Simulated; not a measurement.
GdScO3:
```yaml
crystal:
  lattice:
    - [3.97913, 0.00000, 0.00000]
    - [0.00000, 3.97913, 0.00000]
    - [0.00000, 0.00000, 3.97913]
  atoms:
    - { symbol: Gd, position: [0.00000, 0.00000, 0.00000] }
    - { symbol: Sc, position: [0.50000, 0.50000, 0.50000] }
    - { symbol: O, position: [0.00000, 0.50000, 0.50000] }
    - { symbol: O, position: [0.50000, 0.50000, 0.00000] }
    - { symbol: O, position: [0.50000, 0.00000, 0.50000] }
```
The run is spin-polarised; directions of the spins, atom by atom: ↑ 0 0 0 0.

Relaxed with PBEsol. Special points in fractions of this cell's reciprocal vectors: Γ (0.000, 0.000, 0.000); X (0.000, 0.500, 0.000); M (0.500, 0.500, 0.000); R (0.500, 0.500, 0.500).

### Question
List the band energies nearest the valence-band maximum at these points for plane-wave PAW PBEsol.

### Answer
In eV from the valence-band maximum; about four levels below and three above (degenerate sets whole), none deeper than 8.9 eV; points with the same levels are listed once.

| k | below | above |
|---|---|---|
| Γ ↑ | -1.07 -1.07 -1.07 -0.03 -0.03 -0.03 | 2.38 2.38 3.28 3.28 3.28 |
| X ↑ | -2.02 -2.02 -0.28 -0.28 | 4.23 4.39 4.52 |
| M ↑ | -1.77 -1.77 -0.75 -0.26 | 4.47 4.52 5.94 5.94 |
| R ↑ | -2.95 -2.95 -0.01 -0.01 -0.01 | 3.85 3.85 3.85 |
| Γ ↓ | -1.38 -1.38 -1.38 0.00 0.00 0.00 | 1.23 1.31 1.31 1.31 |
| X ↓ | -2.18 -2.18 -0.25 -0.25 | 1.16 1.17 1.21 |
| M ↓ | -1.76 -1.76 -0.80 -0.21 | 1.17 1.17 1.22 |
| R ↓ | -2.94 -2.94 -0.23 -0.23 -0.23 | 1.19 1.19 1.19 |

Space group Pm-3m (cubic perovskite). A made-up cell: these elements were put on the sites of a structure type; neither database checked (COD, Materials Project) lists it. COD files the formula under space group No. 62. Whether it is the stable phase at ambient conditions was not checked. The cell was relaxed with PBEsol under the symmetry of its start. At this level the phase is dynamically unstable (imaginary phonons). Magnetic state: ferromagnetic, chosen from 3 collinear starts compared on coarse meshes (ties went to the first, and starts can fall back to one state), not a proven ground state. The 4f shell is in the valence, and the state reached may lie above the lowest one. No Hubbard U is applied. Spin–orbit coupling is left out wherever it is not named.

Potentials: the earlier of the program's two PAW sets. The files were generated under PBE; for other functionals the program regenerates the frozen cores, and for LDA and PBEsol the local potential too.
